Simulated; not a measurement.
Ta$_{2}$BN in space group R-3m (No. 166; Ta on 6c, N on 3b, B on 3a) under volume change, the unnamed program at the PBEsol level (PAW), shape and atoms relaxed at each volume.

```json
[
 {"V (Å³/atom)": "10.198", "E − E(relaxed) (meV/atom)": "101.0", "P (GPa)": "34.85"},
 {"V (Å³/atom)": "10.535", "E − E(relaxed) (meV/atom)": "…", "P (GPa)": "…"},
 {"V (Å³/atom)": "10.871", "E − E(relaxed) (meV/atom)": "10.0", "P (GPa)": "9.82"},
 {"V (Å³/atom)": "11.207", "E − E(relaxed) (meV/atom)": "0.0", "P (GPa)": "0.01"},
 {"V (Å³/atom)": "11.543", "E − E(relaxed) (meV/atom)": "…", "P (GPa)": "…"},
 {"V (Å³/atom)": "11.879", "E − E(relaxed) (meV/atom)": "34.2", "P (GPa)": "-15.49"},
 {"V (Å³/atom)": "12.216", "E − E(relaxed) (meV/atom)": "73.2", "P (GPa)": "-21.55"}
]
```

### Question
What belongs in the gaps?

### Answer

- 11.543, E − E(relaxed) (meV/atom): 9.0
- 11.543, P (GPa): -8.36
- 10.535, E − E(relaxed) (meV/atom): 42.4
- 10.535, P (GPa): 21.33

### Question
What does a third-order Birch–Murnaghan fit give for V₀, B₀ and B′?

### Answer
V₀ = 11.21 Å³/atom, B₀ = 301 GPa, B′ = 4.3.

The start of the workflow was typed in or built on a structure type; neither database checked (COD, Materials Project) lists it. Its standing as an ambient phase is unchecked. The cell was relaxed with PBEsol under the symmetry of its start; its stability against distortions is not shown here. The run is not spin-polarised. Scalar-relativistic: spin–orbit coupling is off unless named, which matters more the heavier the elements.

Potentials: the earlier of the program's two PAW sets. The files were generated under PBE; for other functionals the program regenerates the frozen cores, and for LDA and PBEsol the local potential too.
